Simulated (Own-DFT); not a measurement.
# How strain changes the stress of 2H SiC, 32 atoms (C16Si16)

These are calculations, not measurements. The program, named Own-DFT, is a retired in-house plane-wave density functional code that no person has reviewed. Each row is one single-point run on a periodic cell that was not relaxed, without spin or spin-orbit coupling.

Settings of every run: PBE; PseudoDojo norm-conserving scalar-relativistic files; cutoff 42 hartree; 5 x 5 x 3 k mesh centred on Gamma; Fermi-Dirac smearing of 0.1 eV.

Known limits: forces on such cells passed a denser k mesh, each cell not checked; stress not checked against mesh or cutoff.

Unstrained cell vectors in Å: (6.165, 0.000, 0.000); (-3.083, 5.339, 0.000); (0.000, 0.000, 10.068). The unstrained cell has measured lattice constants (interpolated for alloys), not those of this functional. That, the random moves and any unrelaxed bonds set the pressure at no strain. Each run strains this cell uniformly, with the atoms carried along. Every atom was also moved at random, by a Gaussian of width 0.05 Å on each axis. Strain is the symmetric tensor, in per cent. Stress is positive in tension, and the pressure is minus a third of its trace.

| run | e_xx (%) | e_yy (%) | e_zz (%) | e_yz (%) | e_xz (%) | e_xy (%) | s_xx (GPa) | s_yy (GPa) | s_zz (GPa) | s_yz (GPa) | s_xz (GPa) | s_xy (GPa) | P (GPa) | E (meV/atom) |
|---|---|---|---|---|---|---|---|---|---|---|---|---|---|---|
| 1 | -0.36 | 1.82 | 1.95 | 0.24 | 1.38 | -0.26 | -3.24 | 6.15 | 4.09 | 1.94 | 3.71 | -1.11 | -2.33 | 0.0 |
| 2 | 0.84 | -0.50 | -1.02 | 0.87 | -0.27 | 0.07 | -2.56 | -6.63 | -12.72 | 3.95 | -0.30 | 2.69 | 7.30 | 43.1 |
| 3 | 1.58 | 1.06 | 1.62 | -0.98 | 1.26 | -1.01 | 6.64 | 2.51 | 2.41 | -3.14 | 3.69 | -4.50 | -3.85 | 11.0 |
| 4 | 0.62 | -0.71 | 0.96 | -0.74 | 0.69 | 1.80 | -3.31 | -4.89 | -1.52 | -2.20 | 3.58 | 8.45 | 3.24 | 14.0 |
| 5 | 0.52 | 1.89 | -1.06 | -0.98 | 0.10 | -1.08 | -0.69 | 5.45 | -11.45 | -2.63 | 0.76 | -5.26 | 2.23 | 21.9 |
| 6 | -0.87 | -0.69 | -1.39 | 0.32 | -0.93 | 0.23 | -10.25 | -10.00 | -17.24 | -1.13 | -2.45 | 0.63 | 12.50 | 45.9 |
| 7 | 0.28 | 0.44 | 0.39 | 1.52 | 0.76 | 1.53 | -4.30 | -1.55 | -3.58 | 5.35 | 2.91 | 7.83 | 3.14 | 25.2 |
| 8 | -0.60 | -1.57 | -0.59 | 0.13 | -0.81 | 1.28 | -10.25 | -12.46 | -12.12 | -0.74 | -5.98 | 5.32 | 11.61 | 39.7 |
| 9 | -0.34 | 1.41 | -0.80 | 0.96 | 1.52 | -1.77 | -2.91 | 1.66 | -14.54 | 2.29 | 3.76 | -4.96 | 5.27 | 44.5 |
| 10 | 1.20 | 1.27 | -1.22 | 0.33 | -1.75 | 0.19 | 2.39 | 1.24 | -10.94 | 0.73 | -6.54 | 0.18 | 2.44 | 30.4 |
| 11 | -1.82 | 1.37 | -1.95 | 0.44 | 0.57 | -0.32 | -16.36 | 0.28 | -20.67 | 1.82 | 4.24 | -2.25 | 12.25 | 70.6 |
| 12 | 1.38 | 0.45 | -0.38 | -0.78 | -1.66 | 0.91 | 4.69 | -1.40 | -9.10 | -0.89 | -5.41 | 5.07 | 1.94 | 10.4 |
| 13 | -0.21 | -1.75 | -1.16 | -1.91 | 0.08 | -1.26 | -6.01 | -15.29 | -17.64 | -7.43 | 0.34 | -5.49 | 12.98 | 44.3 |
| 14 | 1.43 | 0.98 | 1.71 | -0.14 | 0.09 | 1.81 | 4.95 | 2.59 | 3.02 | 0.06 | 0.54 | 6.74 | -3.52 | 16.4 |
| 15 | -1.59 | -0.61 | 0.85 | -1.40 | 0.77 | -1.88 | -15.29 | -9.82 | -1.44 | -4.33 | 1.34 | -10.88 | 8.85 | 41.0 |
| 16 | 1.50 | 0.72 | -0.12 | -1.49 | 1.72 | -0.38 | 4.80 | 1.81 | -7.85 | -4.97 | 5.47 | -1.54 | 0.41 | 15.8 |
| 17 | -1.03 | 0.31 | -0.86 | -0.58 | 1.67 | 1.81 | -13.96 | -7.84 | -9.17 | -3.75 | 7.46 | 12.49 | 10.32 | 65.0 |
| 18 | -0.18 | 0.03 | 0.28 | 0.70 | -0.23 | 0.72 | ? | ? | ? | ? | ? | ? | ? | ? |

E is the free energy for each atom above the lowest run shown.

## Worked fit

Each stress component was fitted by least squares to a constant and the strains of the runs shown, as fractions, with shears doubled. Shear strains stay in the fit of a normal stress only where such slopes are resolved. The slopes, in GPa:

| stress | at no strain | per e_xx | per e_yy | per e_zz | scatter |
|---|---|---|---|---|---|
| s_xx | -5.0 | 604 ± 41 | 101 ± 39 | 37 ± 37 | 1.69 |
| s_yy | -4.6 | 117 ± 32 | 504 ± 30 | 68 ± 29 | 1.33 |
| s_zz | -7.4 | 39 ± 47 | 51 ± 43 | 591 ± 42 | 1.91 |

Each shear stress against twice its own strain: yz 166 ± 16, xz 186 ± 19, xy 242 ± 17 GPa. These are stiffnesses along x, y and z of the frame in which the cell vectors are given, which need not be the crystal's axes. The atoms are held to the strained lattice; where symmetry lets them move under strain, relaxing them would lower some slopes. The table should be nearly symmetric about its diagonal, and what it lacks of that shows the noise. A ninth of its sum, 235 ± 5 GPa, estimates the bulk modulus near the mean pressure of these runs, 5.0 GPa, so it lies above the value at zero pressure.

## Withheld run

Question: what normal stresses and pressure should run 18 give?

The fit gives s_xx = -6.0, s_yy = -4.5, s_zz = -5.8 and P = 5.4 GPa. The calculation gave -10.29, -2.40, -2.71 and P = 5.14 GPa.
